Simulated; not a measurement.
**Question.** Name crystals whose computed values (DFT-LDA with PAW potentials) fall in these windows: G_Hill (GPa) 37 to 47; highest Γ mode, no LO–TO term (cm⁻¹) 130 to 170.

**Answer.** 

| crystal | G_Hill (GPa) | highest Γ mode, no LO–TO term (cm⁻¹) |
|---|---|---|
| CdS, rock salt | 40.6 | 153 |
| LaAs, rock salt | 43.4 | 134 |
| LuSb, rock salt | 43.6 | 152 |
| ScAu, CsCl type | 40.3 | 156 |
| HgPt, L1₀ or tetragonal B2 | 42.1 | 157 |
Others may fit too.

Not the usual ambient phase: CdS, rock salt. Standing as an ambient phase not checked: LaAs, rock salt; LuSb, rock salt; ScAu, CsCl type; HgPt, L1₀ or tetragonal B2. All cells were relaxed under the symmetry of their starts (and spin orders); stability against distortions was not tested throughout. Rows with no word on spin ran without spin polarisation. Scalar-relativistic: spin–orbit coupling is off unless named, which matters more the heavier the elements.

Potentials: the later of the program's two PAW sets.
